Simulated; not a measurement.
**Property card for PI2**

PI2:
```
CELL_PARAMETERS angstrom
     -2.03576    -0.89818    -7.06791
     -1.07746    -7.08832     0.00000
     -4.52660     0.00000     0.00000
ATOMIC_POSITIONS crystal
  P  0.03677 0.86173 0.39730
  P  0.96323 0.13827 0.60270
  I  0.33620 0.77261 0.55888
  I  0.66380 0.22739 0.44112
  I  0.80578 0.69426 0.81484
  I  0.19422 0.30574 0.18516
```

Space group P-1 (No. 2); conventional cell a = 4.5266 Å, b = 7.1697 Å, c = 7.4099 Å, α = 80.73°, β = 74.05°, γ = 81.36°.

Method: r²SCAN+D4 (plane waves, PAW). Structure relaxed to zero pressure with the same functional. Other levels are named where they apply.

### Cell and energy

* **Volume per atom**: 37.80 Å³
* **Density**: 4.17 g/cm³
* **Formation energy from the elements (no fitted shifts)**: -0.069 eV/atom

### Electronic structure

Band gap: 1.88 eV (direct)
Valence-band maximum: at R (k = 0.500, 0.500, 0.500 in fractions of the reciprocal vectors)
Conduction-band minimum: at R (k = 0.500, 0.500, 0.500 in fractions of the reciprocal vectors)
Electron effective mass: 0.57, 1.2, 2.2 mₑ (principal values)

The workflow started from an entry of the Crystallography Open Database (COD, 120 K). Its standing as an ambient phase is unchecked. The cell was relaxed with r²SCAN+D4 under the symmetry of its start; its stability against distortions is not shown here. The references are the lowest solids computed at this level, not always the standard phases. Scalar-relativistic: spin–orbit coupling is off unless named, which matters more the heavier the elements.

Potentials: the later of the program's two PAW sets.
